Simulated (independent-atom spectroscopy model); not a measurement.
Model calculation of the refractive index n = 1 − δ + i β from Henke atomic scattering factors, independent atoms; the tables cover 30 eV to 30 keV.

The intended calculation: Ho₃P₆Pd₂₀, density 10.338 g/cm³, photon energy 22162.9 eV.

Q: This was typed. What does the program do?

```yaml
formula: Ho3P6Pd20
density: 10338   # g/cm3
photon_energy: 22162.9   # eV
```

A: It runs and returns δ = 3.646e-03, β = 7.359e-05. The density was typed in kg/m³, 1000 times too large, and δ and β scale with it. The sound input gives δ = 3.646e-06 and β = 7.359e-08.
